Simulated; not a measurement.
HfTi4Si and its competing phases

The calculation used an electronic-structure code, DFT PBE, scalar-relativistic, plane waves, PAW. Settings: cutoff 420 eV, Γ-centred meshes spaced at most about 0.3 Å⁻¹, and about 0.25 Å⁻¹ or finer for metals (2π included), Gaussian smearing. No spin polarisation.

Energies over the elements count from the elements' standard structures at the same level, with no fitted energy shifts.

These are static total energies at zero pressure. Spin–orbit coupling, which can matter for Hf, is left out.

The competitors are the elements and 12 reference phases of this chemical system (from databases or known types, among them Hf2Si, Hf3Si2, Hf5Si3, HfSi, HfSi2, HfTi, Ti3Si, Ti5Si), relaxed at the same level; other known phases may be missing.

The candidate was reached from: VCrB4 type (P6/mmm).

```cif
data_structure
_symmetry_space_group_name_H-M 'P 1'
_symmetry_Int_Tables_number 1
_cell_length_a 4.5533
_cell_length_b 4.5533
_cell_length_c 5.6172
_cell_angle_alpha 90.000
_cell_angle_beta 90.000
_cell_angle_gamma 120.000
_cell_volume 100.86
loop_
_atom_site_label
_atom_site_type_symbol
_atom_site_fract_x
_atom_site_fract_y
_atom_site_fract_z
_atom_site_occupancy
Hf1 Hf 0.00000 0.00000 0.00000 1
Ti1 Ti 0.33333 0.66667 0.74162 1
Ti2 Ti 0.33333 0.66667 0.25838 1
Ti3 Ti 0.66667 0.33333 0.74162 1
Ti4 Ti 0.66667 0.33333 0.25838 1
Si1 Si 0.00000 0.00000 0.50000 1
```

The lowest competing mixture at this composition:

| phase | space group | source | share of atoms | ΔE_f (eV/atom) |
| --- | --- | --- | --- | --- |
| Ti | - | element | 0.5278 | -0.0055 |
| Hf2Si | I4/mcm (No. 140) | Materials Project | 0.2500 | -0.740 |
| Ti5Si3 | P6_3/mcm (No. 193) | COD | 0.2222 | -0.775 |

The lowest database cell of Ti (-0.0055) lies slightly below the reference, hence the non-zero entry.

**Question.** What are the hull's energy here, the candidate's formation energy and its margin?

**Answer.** The hull lies at -0.360 eV/atom, the weighted sum of the last column. The candidate has -0.169 eV/atom, which is 191 meV/atom above it. The candidate matches no cell in the subsets of the Crystallography Open Database and the Materials Project at hand. It is metastable at best. Whether it is a true minimum wasn't tested by phonons.
